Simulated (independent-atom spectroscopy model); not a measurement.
Computed as the mass-weighted sum of elemental attenuation coefficients from the Elam tables. Densities come from database cells, mostly DFT-relaxed, and some compounds are hypothetical. Photon energy 40 keV.

Question: Order these materials by narrow-beam half-value layer (mm), smallest first.
A. AlAs (3.76 g/cm³)
B. NdN (7.778 g/cm³)
C. RbCoF₃ (4.353 g/cm³)
D. Lu₅Ge₃ (9.964 g/cm³)
E. Tl₄CdI₆ (6.374 g/cm³)
F. Cs₂MnF₆ (4.085 g/cm³)

Answer: E (0.0610), D (0.0789), F (0.113), B (0.168), C (0.312), A (0.360).
